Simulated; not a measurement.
An input:

Input:
```yaml
crystal:
  lattice:
    - [-1.7770671387, 1.7770671387, 1.7781658768]
    - [1.7770671387, -1.7770671387, 1.7781658768]
    - [1.7770671387, 1.7770671387, -1.7781658768]
  atoms:
    - { symbol: Hg, position: [0.5, 0.5, 0.0] }
kpoints:
  mp_grid: { grid: [16, 16, 16] }
basis: { xc_grid: 2 }
hamiltonian:
  xc: lda
  pseudopotentials: { kind: paw }
scf:
  occupations: { method: gaussian, width: 0.1 }
relax:
  f_tol: 0.01
  max_steps: 60
  cell: { stress_tol: 0.008 }
output: { eigenvalues: true }
```

**Question.** How many symmetry operations and irreducible k-points will the run report?

**Answer.** 16 operations, 349 of 4096 k-points.

**Question.** With a cutoff of 420 eV, how many plane waves at Γ?

**Answer.** 429.

It took very roughly 24 core-seconds on shared server cores.

Space group Im-3m (bcc (W type)). The first step of the workflow began from a Materials Project structure, measured or hypothetical; the Crystallography Open Database copy checked does not list it. It is not the usual solid phase (space group No. 166). Symmetry was held in the LDA relaxation; its stability against distortions is not shown here. The substance is a gas or liquid at ambient conditions. Point labels and valley counts follow the cell and symmetry of the run, lower than the named group. Scalar-relativistic: spin–orbit coupling is off unless named, which matters more the heavier the elements.

Potentials: the later of the program's two PAW sets.

The program is a plane-wave DFT code.
